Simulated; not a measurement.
Input:

YCo₃B₂:
```cif
data_B2Co3Y
_chemical_formula_sum 'Y1 Co3 B2'
_space_group_name_H-M_alt 'P 1'
_space_group_IT_number 1
_cell_length_a 5.01344
_cell_length_b 5.01344
_cell_length_c 3.00016
_cell_angle_alpha 90.000
_cell_angle_beta 90.000
_cell_angle_gamma 120.000
loop_
_space_group_symop_operation_xyz
  'x, y, z'
loop_
_atom_site_label
_atom_site_type_symbol
_atom_site_fract_x
_atom_site_fract_y
_atom_site_fract_z
_atom_site_occupancy
Y1 Y 0.00000 0.00000 0.00000 1
Co1 Co 0.50000 0.00000 0.50000 1
Co2 Co 0.50000 0.50000 0.50000 1
Co3 Co 0.00000 0.50000 0.50000 1
B1 B 0.33333 0.66667 0.00000 1
B2 B 0.66667 0.33333 0.00000 1
```

This is the PBE-relaxed structure.

Problem. All from PBE (plane waves, PAW), unless another level is named. Predict the electronic character.

Solution. metallic (no gap).

Problem. Next, the density of states at the Fermi level?

Solution. 0.54 states/eV per atom (mean over ±0.08 eV).

Problem. And the formation energy from the elements (no fitted shifts)?

Solution. -48 kJ/mol of atoms.

Space group P6/mmm. The first step of the workflow began from a Materials Project structure, measured or hypothetical; the Crystallography Open Database files this formula in space group No. 191, but the cells were not matched. Whether it is the stable phase at ambient conditions was not checked. The cell was relaxed with PBE under the symmetry of its start; of distortions, only those at the zone centre were tested. The workflow began spin-polarised and lost its moments. The references are the lowest solids computed at this level, not always the standard phases. Spin–orbit coupling is left out wherever it is not named.

Potentials: the later of the program's two PAW sets.
